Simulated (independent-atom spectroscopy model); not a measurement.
BaSrGdNbO₆: photoelectron survey

Material: BaSrGdNbO₆, density 6.184 g/cm³ (from a DFT-relaxed cell). Simulated survey. Each area is atoms × Dirac-Hartree-Slater cross section × dipole angular factor (unpolarised light) × TPP-2M mean free path, with flat transmission and tabulated elemental binding energies, so there are no chemical shifts. The TPP-2M gap parameter is set to 0, which shortens the paths if the solid is an insulator. Listed are full shells bound by more than 14 eV, with kinetic energy above 150 eV and area above 1 % of the strongest (a doublet is listed only if both partners pass the cuts on binding and kinetic energy, and then whole if its stronger partner passes 1 %); Auger lines and the 2s levels of N, O and F are left out, and shallow levels are bands in real solids.

Input settings:

```yaml
task: "xps"
elements: ["Ba", "Sr", "Gd", "Nb", "O"]
counts: [1, 1, 1, 1, 6]
density: 6.184   # g/cm^3
photon_energy: 1486.7   # eV
source_analyser_angle: 54.7   # deg
valence_electrons: 54
tpp_gap_parameter: 0.0   # eV
```

Conditions: photon energy 1486.7 eV, 54.7° between source and analyser.

```tsv
binding energy (eV)	assignment	relative intensity
14.8	Ba 5p3/2	2.7
17.0	Ba 5p1/2	1.4
20.0	Gd 5p	5.7
20.1	Sr 4p3/2	3.5
21.6	Sr 4p1/2	1.8
30.3	Ba 5s	1.4
30.8	Nb 4p3/2	5.2
32.6	Nb 4p1/2	2.7
36.0	Gd 5s	1.9
38.9	Sr 4s	2.0
56.4	Nb 4s	2.7
89.9	Ba 4d5/2	22.6
92.6	Ba 4d3/2	15.7
134.2	Sr 3d5/2	19.0
136.0	Sr 3d3/2	13.0
142.6	Gd 4d	65.7
178.6	Ba 4p3/2	17.0
192.0	Ba 4p1/2	8.3
202.3	Nb 3d5/2	29.5
205.0	Nb 3d3/2	20.3
253.5	Ba 4s	6.7
270.0	Sr 3p3/2	25.9
271.0	Gd 4p3/2	22.8
280.3	Sr 3p1/2	13.3
286.0	Gd 4p1/2	10.2
358.7	Sr 3s	10.6
360.6	Nb 3p3/2	31.0
376.1	Nb 3p1/2	15.7
378.6	Gd 4s	8.3
466.6	Nb 3s	11.7
532.0	O 1s	85.9
780.5	Ba 3d5/2	99.8
795.7	Ba 3d3/2	67.9
1063.0	Ba 3p3/2	33.0
1137.0	Ba 3p1/2	13.4
1189.6	Gd 3d5/2	100.0
1221.9	Gd 3d3/2	64.6
1293.0	Ba 3s	6.8
```

Problem. How do the shares of the listed intensity compare with the atomic fractions?

Solution. Ba: 34.1 % of the intensity, 10.0 % of the atoms; Gd: 32.1 % of the intensity, 10.0 % of the atoms; Nb: 13.7 % of the intensity, 10.0 % of the atoms; Sr: 10.2 % of the intensity, 10.0 % of the atoms; O: 9.9 % of the intensity, 60.0 % of the atoms. Subshell cross sections and mean free paths differ from peak to peak.
